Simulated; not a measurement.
## AlB2-type PaSi₂

The computed numbers are results of PBE, scalar-relativistic (collinear spin) in a plane-wave PAW code at 420 eV, Γ-centred 10×10×10 mesh, 0.05 eV Gaussian smearing. The datasets are the program's generated set soft_2.

Space group P6/mmm (No. 191). a = 4.050 Å, b = 4.050 Å, c = 3.928 Å, α = 90.00°, β = 90.00°, γ = 120.00°
```json
{"atom": "Pa", "site": "1a", "symmetry": "6/mmm", "x": "0.0000", "y": "0.0000", "z": "0.0000"}
{"atom": "Si", "site": "2d", "symmetry": "-6m2", "x": "0.3333", "y": "0.6667", "z": "0.5000"}
```

The structure was built from a prototype; whether the compound forms in it isn't claimed.

Magnetic state: non-magnetic, site spin moments none.

**Question.** Which orbitals carry the states at the Fermi level, and how many states are there?

**Answer.** Within 0.1 eV of it: Pa 5f 67 %, Pa 6d 15 %, Si 3p 13 % (shares among the projected shells). The density of states at the Fermi level is about 3.2 states/eV per cell, averaged over 0.3 eV.

Density of states (tetrahedra, averaged over 0.3 eV; states/eV per cell of 3 atoms; energy in eV from the Fermi level; projections on Löwdin-orthogonalised atomic orbitals, summed over sites):

```tsv
E	total	Pa 5f up	Pa 5f down	Si 3p	Pa 6d up	Pa 6d down
-5.80	0.5	0.0	0.0	0.2	0.0	0.0
-5.50	0.6	0.0	0.0	0.3	0.0	0.0
-5.20	0.5	0.0	0.0	0.3	0.0	0.0
-4.90	1.0	0.0	0.0	0.7	0.1	0.1
-4.60	2.3	0.0	0.0	1.5	0.2	0.2
-4.30	1.5	0.0	0.0	1.0	0.1	0.1
-4.00	1.5	0.0	0.0	1.0	0.1	0.1
-3.70	1.5	0.0	0.0	1.0	0.2	0.2
-3.40	0.9	0.0	0.0	0.6	0.1	0.1
-3.10	0.8	0.0	0.0	0.5	0.1	0.1
-2.80	1.9	0.0	0.0	1.0	0.3	0.3
-2.50	3.4	0.1	0.1	1.7	0.7	0.7
-2.20	2.4	0.1	0.1	1.0	0.5	0.5
-1.90	1.4	0.1	0.1	0.5	0.4	0.4
-1.60	1.0	0.1	0.1	0.2	0.2	0.2
-1.30	0.6	0.1	0.1	0.2	0.1	0.1
-1.00	2.2	0.4	0.4	0.6	0.3	0.3
-0.70	2.6	0.5	0.5	0.7	0.3	0.3
-0.40	2.3	0.6	0.6	0.5	0.2	0.2
-0.10	3.0	0.9	0.9	0.5	0.2	0.2
0.20	4.2	1.5	1.5	0.3	0.4	0.4
0.50	7.5	3.2	3.2	0.2	0.3	0.3
0.80	6.5	3.0	3.0	0.2	0.1	0.1
1.10	12.0	5.7	5.7	0.2	0.2	0.2
1.40	6.3	2.7	2.7	0.1	0.3	0.3
1.70	2.3	0.7	0.7	0.1	0.3	0.3
2.00	2.1	0.5	0.5	0.2	0.3	0.3
2.30	2.6	0.6	0.6	0.3	0.2	0.2
2.60	2.8	0.5	0.5	0.4	0.3	0.3
2.90	3.0	0.4	0.4	0.5	0.4	0.4
3.20	2.7	0.3	0.3	0.5	0.5	0.5
3.50	2.7	0.2	0.2	0.5	0.6	0.6
3.80	3.2	0.2	0.2	0.7	0.7	0.7
4.10	3.0	0.1	0.1	0.6	0.7	0.7
4.40	2.8	0.1	0.1	0.6	0.7	0.7
4.70	2.7	0.1	0.1	0.5	0.6	0.6
5.00	2.1	0.0	0.0	0.5	0.4	0.4
```

The calculation's cell holds 21 valence electrons, an odd number. Without magnetic order each band takes two, so one stays part-filled and the crystal must be a metal. (Only strong correlation, outside this picture, could make a Mott insulator of it.)

These numbers lack spin–orbit coupling. The run wasn't fully tested for a lower electronic state.

Cost: a run of the calculation behind this (3 atoms in its input, 3 SCF iterations) needed 12 s on 2 threads (processor not recorded). Launch command: `dft run input.yaml --threads 2 --pin off --max-ram 3072MiB --backend cpu --events-out ev --progress --plain --runs-dir out`. The program was a development build.
